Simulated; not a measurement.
A: hypothetical FeGe (rock salt), a = b = c = 5.022 Å, α = β = γ = 90.00°
B: BaSnO3 (cubic perovskite), a = b = c = 4.131 Å, α = β = γ = 90.00°
C: Cs (bcc, W type), a = 6.2752 Å, b = 6.2752 Å, c = 6.2752 Å, α = 90.00°, β = 90.00°, γ = 90.00°

Scan: energy against volume (even scaling of the relaxed cell, symmetry kept). All come from one method, each on a k mesh of its own. All were relaxed with their symmetry unable to fall. FeGe was placed on the rocksalt prototype; in this space group it isn't among the measured cells at hand, so it is a hypothetical phase, unless it forms under other conditions; the measured ambient cells at hand have space group No. 198. Relaxed FeGe ends ferromagnetic. The relaxed volume of Cs is well above the measured one; the method has no dispersion term. The magnetic order is the one the run started from; other orders were not tried. (This holds for the magnetic or f-shell members.)

Task: Order them by bulk modulus (fitted) (highest first) at the level r2SCAN (plane waves to 500 eV, PAW, scalar-relativistic).

Result: B (158 GPa), A (86.5 GPa), C (1.8 GPa)

(Under strain, the slope of the energy per volume gives the stress and its curvature an elastic modulus.)
